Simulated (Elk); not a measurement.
# ScNb: near-edge spectrum at the Sc L2,3 edge

```
Sc Nb
1.0
     3.06564    0.00000    0.00000
    -1.53282    2.65493    0.00000
     0.00000    0.00000    5.07219
Sc Nb
1 1
Direct
  0.00000 0.00000 0.00000
  0.33333 0.66667 0.50000
```

Atom numbers follow the list: Sc1, Nb2.

Conventional cell: a = 3.066 Å, b = 3.066 Å, c = 5.072 Å, α = 90.00°, β = 90.00°, γ = 120.00°. Sc (atom 1) has 6 Sc at 3.07 Å and 6 Nb at 3.09 Å as nearest neighbours. Nb (atom 2) has 6 Nb at 3.07 Å and 6 Sc at 3.09 Å as nearest neighbours.

The cell is the one relaxed in the Materials Project (mp-973229), not relaxed further here; entries there can be hypothetical.

All numbers below come from DFT, PBE, all-electron APW+lo, Dirac cores, scalar-relativistic bands with second-variational spin-orbit coupling (Elk 11.2.3 with local patches).

Sampling and basis: a Γ-centred 11×11×6 k mesh, Fermi–Dirac smearing of 0.272 eV, R·Kmax = 8 on the mean sphere radius, lmax = 10, no spin polarisation; no run of a second program bears this one out, and levels, gaps and moments can depend on Elk's basis and start; second-variational spin–orbit splittings of p shells run somewhat low.

The Sc 2p shell is put among the bands by a local orbital, and Im ε is summed over dipole transitions between independent particles: no core hole and no many-body shifts, Lorentzian width 0.27 eV, then smoothed by a Gaussian of σ = 0.45 eV. The mean is that of the xx, yy and zz components. Energies count from the threshold (the core level to the lowest empty state), 380 eV on the Kohn–Sham scale; measured edges lie higher. Transitions from the deeper spin–orbit partner start 4.6 eV higher, and overlap the range shown. Heights depend on the basis, and the smearing of the occupations adds weight just under the threshold. Peak positions grow less certain, by 1 to 2 eV, past some 12 eV over an onset, and fine ripples come from the finite k mesh.

**Question.** Where do the distinct peaks (prominence of 5 units or more within the range shown) of the orientation-averaged spectrum lie (height, with the largest as 100)?

**Answer.** 4.2 eV (100), 9.0 eV (66), 13.6 eV (30).

**Question.** Tabulate the spectrum, scaled to 100 at the maximum of the mean.

**Answer.** 
```csv
E − threshold (eV),mean,E ∥ x,E ∥ y,E ∥ z
-1.4,3,3,3,3
-0.8,6,6,6,6
-0.3,12,11,11,12
0.2,22,21,21,24
0.7,38,37,37,38
1.3,50,52,52,47
1.8,50,53,53,45
2.3,49,49,49,47
2.9,58,57,57,59
3.4,76,75,75,80
3.9,97,93,93,103
4.5,96,94,94,100
5.0,75,75,75,75
5.5,60,61,61,58
6.1,52,54,54,49
6.6,44,45,45,42
7.1,39,38,38,40
7.6,41,40,40,43
8.2,52,50,50,54
8.7,64,63,63,66
9.2,63,63,63,62
9.8,48,49,49,47
10.3,36,36,36,35
10.8,29,29,29,29
11.4,25,25,25,25
11.9,23,23,23,23
12.4,26,26,26,25
13.0,29,29,29,27
13.5,30,31,31,29
14.0,29,29,29,29
14.5,26,26,26,27
15.1,23,23,23,25
15.6,20,20,20,21
16.1,17,17,17,18
16.7,17,18,18,17
17.2,19,20,20,18
17.7,21,21,21,20
```

Run time: the Elk run behind this (2 atoms in its input) took 14 min (wall time) on one thread (processor not recorded).
